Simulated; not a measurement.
WN in space group P-6m2 (No. 187; N on 1a, W on 1d), plane-wave PAW PBEsol, all energies at zero smearing, with the estimated change up to a 700 eV cutoff added, with one set of potentials and settings (totals compare only within such a set). Cell of 2 atoms (1 N, 1 W): -10635.601 eV.

```tsv
element	reference phase	E (eV/atom)
N	P2_13, 8 atoms in the cell	-378.4882
W	Im-3m, 1 atoms in the cell	-10256.5620
```

Formation energy per atom, worked out: (-10635.601 − 1×(-378.4882) − 1×(-10256.5620))/2 = -0.275 eV/atom (-27 kJ per mol of atoms), at 0 K, without zero-point energy or fitted corrections.

The workflow started from an entry of the Crystallography Open Database (COD), which files this formula under 2 space groups. Whether it is the stable phase at ambient conditions was not checked. Symmetry was held in the PBEsol relaxation; its stability against distortions is not shown here. No spin polarisation was allowed. The references are the lowest solids computed at this level, not always the standard phases (solids in place of the gases). Scalar-relativistic: spin–orbit coupling is off unless named, which matters more the heavier the elements.

Potentials: the later of the program's two PAW sets.
